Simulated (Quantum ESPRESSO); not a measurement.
```xyz
14
Lattice="5.8141 0.0000 0.0000 -2.9070 5.0352 0.0000 0.0000 0.0000 7.4564" Properties=species:S:1:pos:R:3 pbc="T T T"
K      0.0000     0.0000     3.7282
K      2.9070     1.6784     1.2023
K      0.0000     3.3568     6.2542
Na     0.0000     0.0000     0.0000
Se     2.9070     1.6784     5.3794
Se     0.0000     3.3568     2.0771
O      1.5669     0.9046     5.9827
O      1.3402     4.1305     1.4737
O      4.2472     0.9046     5.9827
O     -1.3402     4.1305     1.4737
O      2.9070     3.2259     5.9827
O      0.0000     1.8093     1.4737
O      0.0000     3.3568     3.7123
O      2.9070     1.6784     3.7441
```
Geometry: a computed entry of the Materials Project; it was not checked against measured cells. It is K3Na(SeO4)2 in P-3m1; whether this form has been observed was not checked. Stability against distortions was not tested. Forces on the atoms reach 1.02 eV/Å at this level.

A lattice sum over point charges, one formal value an element (K +1, Na +1, Se +6, O -2), with no Sternheimer factor, costs far less than a self-consistent run. Taken along the main axis of each site's self-consistent tensor, it gives:

| site | V along that axis, point charges (a.u.) |
|---|---|
| K1 (atom 1) | -0.040 |
| Na (atom 4) | -0.030 |
| Se (atoms 5, 6) | -0.012 |
| O1 (atoms 7, 8, 9, 10, 11, 12) | 0.336 |
| O2 (atoms 13, 14) | 0.371 |

Q: How do the values of a PBE PAW density (pw.x of a modified build of Quantum ESPRESSO, JTH datasets) with the all-electron reconstruction of Petrilli and co-workers compare?

A: 
```tsv
site	Vzz, PAW (a.u.)	PAW over point charges
K1	-0.184	4.6
Na	-0.025	0.8
Se	-0.245	20
O1	1.738	5.2
O2	1.834	4.9
```
  Cores are frozen. Against all-electron runs on small test molecules, this scheme's |Vzz| missed by +10 % on K, −2 to +6 % on O. Na, Se had no test against all-electron runs.
